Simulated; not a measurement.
## CsScBr: competing structures

Method: DFT PBE, scalar-relativistic, plane waves, PAW. All cells share a 420 eV cutoff and Γ-centred k meshes spaced at most about 0.3 Å⁻¹ (about 0.25 or finer for metals, 2π included). Spin is collinear.

Formation energies are uncorrected and refer to the elements' standard structures at the same level. The references include crystalline Br.

These are static total energies at zero pressure. Larger cells and other orderings weren't all tried, so the list isn't exhaustive. The reference form of Br is held partly by dispersion forces, which this level lacks. The magnetic state reached may not be the lowest.

Invented guesses were relaxed alike, and ends that match in structure, energy and magnetic state were merged. ΔE counts from the first row. Coordination counts Br atoms around Cs and Sc (those within 1.25 times the shortest such distance or 1.15 times the sum of covalent radii, 1.27 where that leaves under three; the shortest distance is added where it exceeds 1.18 times the sum of covalent radii). The ends were matched against large subsets of the Crystallography Open Database and the Materials Project, so a missing match doesn't prove that a structure is unreported.

```csv
#,reached from,type and space group,atoms,Å³/atom,coordination,ΔE (meV/atom),gap on mesh (eV),moments,in databases
1,TbTiSi type (P4/nmm),P4/nmm (No. 129),6,40.9,"Cs 4, Sc 4",0,0.00,"parallel, 0.4 μB",no match
2,TiTeS type (P3m1),P3m1 (No. 156),3,35.4,"Cs 3, Sc 3",173,0.00,"parallel, 0.6 μB",no match
3,CaNiN type (P4_2/mmc),P4_2/mmc (No. 131),6,45.3,"Cs 4, Sc 2",289,0.00,"parallel, 0.6 μB",no match
4,LuSiAu type (P-6m2),P-6m2 (No. 187),6,41.6,"Cs 6, Sc 3",467,0.00,"parallel, 0.9 μB",no match
5,YGePt type (P-6m2),P-6m2 (No. 187),3,42.8,"Cs 3, Sc 6 from 4.1 Å",739,0.00,"parallel, 1.1 μB",no match
```

The lowest: Space group P4/nmm (No. 129), tetragonal, a = 4.338 Å, c = 13.055 Å. Around Cs lie 4 Br at 3.62 Å, 4 Cs at 4.34 Å and 4 Sc at 4.62 Å; Sc is surrounded by 4 Br at 3.06 Å, 4 Sc at 3.07 Å, 4 Sc at 4.34 Å and 4 Cs at 4.62 Å; Br has 4 Sc at 3.06 Å and 4 Cs at 3.62 Å. Its energy over the elements is −0.60 eV/atom. A negative formation energy is needed for stability but isn't enough: competing phases decide. An observed structure of this formula, if there is one, may be missing.

```
Cs Sc Br
1.0
     4.33814    0.00000    0.00000
     0.00000    4.33814    0.00000
     0.00000    0.00000   13.05478
Cs Sc Br
2 2 2
Direct
  0.50000 0.00000 0.68713
  0.00000 0.50000 0.31287
  0.00000 0.00000 0.00000
  0.50000 0.50000 0.00000
  0.50000 0.00000 0.16502
  0.00000 0.50000 0.83498
```

The second: Space group P3m1 (No. 156), trigonal, a = 3.838 Å, c = 8.320 Å. Around Cs lie 3 Br at 3.68 Å, 6 Cs at 3.84 Å and 3 Sc at 4.18 Å; Sc is surrounded by 3 Br at 2.88 Å, 6 Sc at 3.84 Å and 3 Cs at 4.18 Å; Br has 3 Sc at 2.88 Å and 3 Cs at 3.68 Å. Counting Br atoms around Cs and Sc, the first has Cs 4, Sc 4 and the second has Cs 3, Sc 3. Cells relaxed within their symmetry can be saddle points. Some structure types and database cells were kept out of the candidates from the start, so a known form may be missing.
